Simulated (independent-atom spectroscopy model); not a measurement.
## EuOF: ion backscattering

Material: EuOF, density 7.312 g/cm³ (from a DFT-relaxed cell). Calculated for a thin film: kinematic factor at the mean atomic weight, Rutherford cross section in the laboratory frame with L'Ecuyer screening, area = atoms × cross section. Energy loss, isotope splitting and nuclear resonances are left out, resolution is ideal, and atoms about as light as the ion give no peak.

Conditions: 1 MeV ⁴He ions, scattering angle 160°.

| energy (keV) | assignment | relative intensity | kinematic factor | cross section (b/sr) |
| --- | --- | --- | --- | --- |
| 371 | O | 1.5 | 0.3708 | 0.312 |
| 436 | F | 1.9 | 0.4360 | 0.409 |
| 903 | Eu | 100.0 | 0.9028 | 21.3 |

Problem. How do the shares of the listed intensity compare with the atomic fractions?

Solution. Eu: 96.7 % of the intensity, 33.3 % of the atoms; F: 1.9 % of the intensity, 33.3 % of the atoms; O: 1.4 % of the intensity, 33.3 % of the atoms. The Rutherford cross section grows roughly as Z².
